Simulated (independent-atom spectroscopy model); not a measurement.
**Neutron scattering length density of Be₂Cr**

Material: Be₂Cr, density 4.066 g/cm³ (from a DFT-relaxed cell). Calculated from tabulated bound coherent scattering lengths (real part) and cross sections, with absorption scaled as 1/v; nuclear scattering only.

Wavelength 2.5 Å.

```
Scattering length density                                : 6.72 × 10⁻⁶ Å⁻²
Critical q                                               : 0.0184 Å⁻¹
Absorption coefficient                                   : 0.149 cm⁻¹
Incoherent coefficient                                   : 0.0641 cm⁻¹
N × coherent cross section (no crystal structure)        : 0.592 cm⁻¹
1/e length, absorption and incoherent                    : 46.9 mm
X-ray scattering length density at Cu Kα (rₑNΣf₁, Henke) : 31.4 × 10⁻⁶ Å⁻²
```
